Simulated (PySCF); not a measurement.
A molecule has these computed properties:

| Item | Value |
|---|---|
| dipole moment (PBE/def2-TZVP, PySCF; gas phase, geometry PBE0-D3(BJ)/def2-SVP) | 0.15 D |
| mean static polarisability (PBE/def2-TZVP, PySCF; gas phase, geometry B3LYP-D3(BJ)/def2-SVP) | 36.4 bohr³ |
| highest occupied level (PBE/def2-TZVP, PySCF; gas phase, geometry B3LYP-D3(BJ)/def2-SVP) | -8.77 eV |
| dipole moment (CAM-B3LYP/def2-TZVP, PySCF; gas phase, geometry PBE0-D3(BJ)/def2-SVP) | 0.09 D |
| highest occupied level (PBE/def2-TZVP, PySCF; gas phase, geometry PBE0-D3(BJ)/def2-SVP) | -8.76 eV |
| highest occupied level (ωB97X/def2-TZVP, PySCF; gas phase, geometry B3LYP-D3(BJ)/def2-SVP) | -13.04 eV |
| highest occupied level (CAM-B3LYP/def2-TZVP, PySCF; gas phase, geometry PBE0-D3(BJ)/def2-SVP) | -12.08 eV |
| mean static polarisability (ωB97X/def2-TZVP, PySCF; gas phase, geometry B3LYP-D3(BJ)/def2-SVP) | 35.6 bohr³ |
| orbital gap (ωB97X/def2-TZVP, PySCF; gas phase, geometry B3LYP-D3(BJ)/def2-SVP) | 10.21 eV |

Question: To which candidate do these values belong?
A) Br2ClFSi (SMILES F[Si](Cl)(Br)Br)
B) CH3F3OSi (SMILES OC[Si](F)(F)F)
C) CrF2O2 (SMILES [O]=[Cr](=[O])([F])[F])
D) C4H4F2 (SMILES FC1(F)C=CC1)

Answer: C, CrF2O2 (SMILES [O]=[Cr](=[O])([F])[F]). The others differ: Br2ClFSi (SMILES F[Si](Cl)(Br)Br) has dipole moment 0.71 D (PBE/def2-TZVP, PySCF; gas phase, geometry B3LYP-D3(BJ)/def2-SVP) and mean static polarisability 74.2 bohr³ (PBE/def2-TZVP, PySCF); CH3F3OSi (SMILES OC[Si](F)(F)F) has orbital gap 13.31 eV (ωB97X/def2-TZVP, PySCF) and highest occupied level -10.89 eV (ωB97X/def2-TZVP, PySCF); C4H4F2 (SMILES FC1(F)C=CC1) has dipole moment 2.34 D (PBE/def2-TZVP, PySCF; gas phase, geometry B3LYP-D3(BJ)/def2-SVP) and mean static polarisability 46.0 bohr³ (PBE/def2-TZVP, PySCF).
